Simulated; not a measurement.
SrN2:
```xyz
3
Lattice="-1.9219 1.9219 3.1444 1.9219 -1.9219 3.1444 1.9219 1.9219 -3.1444" Properties=species:S:1:pos:R:3 pbc="T T T"
Sr     0.0000     0.0000     0.0000
N      0.0000     0.0000     3.7693
N      0.0000     0.0000     2.5195
```

Relaxed with PBE. Special points in fractions of this cell's reciprocal vectors: Γ (0.000, 0.000, 0.000); X (0.000, 0.000, 0.500); P (0.250, 0.250, 0.250); N (0.000, 0.500, 0.000); M (0.500, 0.500, -0.500); S (0.343, 0.657, -0.343); S0 (-0.343, 0.343, 0.343); R (-0.187, 0.187, 0.500); G (0.500, 0.500, -0.187).

### Question
List the band energies nearest the Fermi level at these points for DFT-PBE with PAW potentials.

### Answer
In eV from the Fermi level; about four levels below and three above (degenerate sets whole), none deeper than 8.9 eV; points with the same levels are listed once.

```
k                          below           above
-  -----------------------------  --------------
Γ        -6.21 -6.21 -1.00 -1.00  2.19 2.27 4.68
X        -6.73 -6.55 -6.28 -2.58  0.99 4.92 6.44
P  -6.58 -6.58 -5.80 -0.93 -0.93  5.07 5.91 5.91
N        -7.35 -6.93 -5.84 -0.09  0.54 3.39 4.63
M              -6.44 -6.44 -6.00  0.61 1.24 1.24
S              -7.15 -6.79 -6.19  0.32 0.88 2.38
R        -6.96 -6.69 -6.28 -1.39  1.08 3.89 5.47
```

Space group I4/mmm (MoSi2 or CaC2 type). The first step of the workflow began from a Materials Project structure, measured or hypothetical; the Crystallography Open Database copy checked does not list it. Its standing as an ambient phase is unchecked. The cell was relaxed with PBE under the symmetry of its start; whether a distortion lowers the energy is not shown. Scalar-relativistic: spin–orbit coupling is off unless named, which matters more the heavier the elements.

Potentials: the later of the program's two PAW sets.
